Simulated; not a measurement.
MoPt$_{2}$ (Immm), relaxed with LDA (plane waves, PAW): a = 2.728 Å, b = 3.911 Å, c = 8.216 Å, α = β = γ = 90.00°.

| Item | Result |
|---|---|
| ΔH_f (eV/atom) | -0.42 |

### Question
The same phase is relaxed and computed with r²SCAN in the same code. What are the cell and these values now?

### Answer
a = 2.7583 Å, b = 3.9556 Å, c = 8.3076 Å, α = β = γ = 90.00°.

* **ΔH_f (eV/atom)**: -0.39

Standing as an ambient phase not checked: MoPt2, Immm (Mo on 2a, Pt on 4i). All cells were relaxed under the symmetry of their starts (and spin orders); stability against distortions was not tested throughout. Rows with no word on spin ran without spin polarisation. Scalar-relativistic: spin–orbit coupling is off unless named, which matters more the heavier the elements.

Potentials: the later of the program's two PAW sets.

The program is a plane-wave DFT code.

Formation energies count from the lowest solids of the elements computed at the same level, not from gases.
